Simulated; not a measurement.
ScF3:
```cif
data_F3Sc
_chemical_formula_sum 'Sc1 F3'
_space_group_name_H-M_alt 'Pm-3m'
_space_group_IT_number 221
_space_group_name_Hall '-P 4 2 3'
_cell_length_a 3.97296
_cell_length_b 3.97296
_cell_length_c 3.97296
_cell_angle_alpha 90.000
_cell_angle_beta 90.000
_cell_angle_gamma 90.000
loop_
_atom_site_label
_atom_site_type_symbol
_atom_site_symmetry_multiplicity
_atom_site_Wyckoff_symbol
_atom_site_fract_x
_atom_site_fract_y
_atom_site_fract_z
_atom_site_occupancy
Sc1 Sc 1 a 0.00000 0.00000 0.00000 1
F1 F 3 d 0.00000 0.00000 0.50000 1
```

Relaxed with LDA.

Problem. Decompose the optical modes at the zone centre into irreducible representations, and say which are infrared and Raman allowed.

Solution. Point group m-3m: Γ_opt = 2T1u + T2u. Infrared: T1u. Raman: none.

Problem. Assign frequencies (DFPT, plane-wave PAW LDA; without the LO–TO term).

Solution. T2u 124, T1u 188, T1u 488 cm⁻¹.

The first step of the workflow began from a Materials Project structure, measured or hypothetical; the Crystallography Open Database files this formula in space group No. 221, but the cells were not matched. Whether it is the stable phase at ambient conditions was not checked. Symmetry was held in the LDA relaxation; phonons on a q-mesh show weakly imaginary modes. No spin polarisation was allowed.

Potentials: the later of the program's two PAW sets.
